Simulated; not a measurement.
Ti:
```xyz
3
Lattice="4.5601 0.0000 0.0000 -2.2801 3.9492 0.0000 0.0000 0.0000 2.8199" Properties=species:S:1:pos:R:3 pbc="T T T"
Ti     0.0000     0.0000     0.0000
Ti     0.0000     2.6328     1.4100
Ti     2.2801     1.3164     1.4100
```

Relaxed with r²SCAN+D4 (plane waves, PAW). Indices refer to the conventional cell of P6/mmm, a = b = 4.560 Å, c = 2.820 Å, α = β = 90.00°, γ = 120.00°.

Question: Simulate the powder diffraction pattern (Cu Kα, λ = 1.54184 Å; lines above 1 %) up to 2θ = 90°.

Answer: Simulated powder pattern, Cu Kα, λ = 1.54184 Å (kinematic, ideal powder, no thermal factors, no anomalous dispersion; the 30 strongest lines at most, above 1 %, up to 2θ = 90°):

```
2θ (°)  d (Å)  I/Imax (%)         hkl
------  -----  ----------  ----------
31.73   2.820         7.0      (0001)
39.26   2.295          91  (1 0 -1 1)
39.52   2.280         100  (1 1 -2 0)
51.55   1.773         9.5  (1 1 -2 1)
56.93   1.617          27  (2 0 -2 1)
66.29   1.410         6.1      (0002)
71.52   1.319          25  (2 1 -3 1)
71.70   1.316          14  (3 0 -3 0)
80.01   1.199          20  (1 1 -2 2)
80.53   1.193         2.2  (3 0 -3 1)
85.10   1.140         8.6  (2 2 -4 0)
```

This is a known high-pressure phase of the composition, computed here at zero pressure and temperature. Symmetry was held in the r²SCAN+D4 relaxation; its stability against distortions is not shown here. The run is not spin-polarised. The pairwise dispersion correction was not fitted to metals. Axis ratios of metals converge slowly with the k-mesh, so a and c are less sure than the volume.

Potentials: the later of the program's two PAW sets.
